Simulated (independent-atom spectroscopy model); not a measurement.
Calculated thin-foil intensities (RBEB ionisation, xraylib yields and rates) for an ideal detector. Only a fixed set of main lines is modelled (Kα, Kβ; from Sc Lℓ, Lη, Lα, Lβ1-4,6,15, Lγ1-3; from Gd Mα and Mβ, which are rough), and Siegbahn partners within 80 eV are merged at their weighted mean. Lines under 0.5 % are left out. Conditions: 300 keV beam, spectrum up to 10 keV.

**Question.** Which composition gives this spectrum?

```csv
energy (keV),relative intensity
0.500,2.2
0.510,0.66
0.572,14.0
0.581,4.4
0.652,0.99
2.016,2.2
2.120,0.67
2.293,58.8
2.307,100.0
2.395,21.2
2.464,6.2
2.467,4.7
2.518,2.0
2.623,0.73
2.831,0.74
5.412,28.7
5.947,3.7
```

In this model the signal per atom, relative to the largest, is 0.976 for the peak at 5.412, 1.00 for the peak at 2.293, 0.851 for the peak at 2.307.

A. CrMo₂S₄
B. Cr₃Mo₂S₂
C. Cr₂Mo₂S₃
D. Cr₂MoS₈

**Answer.** A. Assignments: 0.500 Cr Lℓ, 0.510 Cr Lη, 0.572 Cr Lα1,2, 0.581 Cr Lβ1, 0.652 Cr Lβ3,4, 2.016 Mo Lℓ, 2.120 Mo Lη, 2.293 Mo Lα1,2, 2.307 S Kα1,2, 2.395 Mo Lβ1, 2.464 S Kβ1,3, 2.467 Mo Lβ3,4, 2.518 Mo Lβ2,15, 2.623 Mo Lγ1, 2.831 Mo Lγ2,3, 5.412 Cr Kα1,2, 5.947 Cr Kβ1,3. Intensity over signal per atom gives Cr 28.7/0.976 ≈ 29, Mo 58.8/1.00 ≈ 59, S 100.0/0.851 ≈ 120, in the ratio 1 : 2 : 4.
